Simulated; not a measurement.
YN:
```cif
data_NY
_chemical_formula_sum 'Y1 N1'
_space_group_name_H-M_alt 'P 1'
_space_group_IT_number 1
_cell_length_a 3.40823
_cell_length_b 3.40823
_cell_length_c 3.40823
_cell_angle_alpha 60.000
_cell_angle_beta 60.000
_cell_angle_gamma 60.000
loop_
_space_group_symop_operation_xyz
  'x, y, z'
loop_
_atom_site_label
_atom_site_type_symbol
_atom_site_fract_x
_atom_site_fract_y
_atom_site_fract_z
_atom_site_occupancy
Y1 Y 0.00000 0.00000 0.00000 1
N1 N 0.50000 0.50000 0.50000 1
```

This is the LDA-relaxed structure.

Problem. All from LDA in a plane-wave PAW code, unless another level is named. Predict the electronic character.

Solution. no gap, with almost no states at the Fermi level (zero-gap or semimetallic).

Problem. What about the formation energy from the elements (no fitted shifts)?

Solution. -2.02 eV/atom.

Space group Fm-3m (rock salt). The cell was relaxed with LDA under the symmetry of its start. The run is not spin-polarised. The references are the lowest solids computed at this level, not always the standard phases (solids in place of the gases). Spin–orbit coupling is left out wherever it is not named.

Potentials: the earlier of the program's two PAW sets. The files were generated under PBE; for other functionals the program regenerates the frozen cores, and for LDA and PBEsol the local potential too.
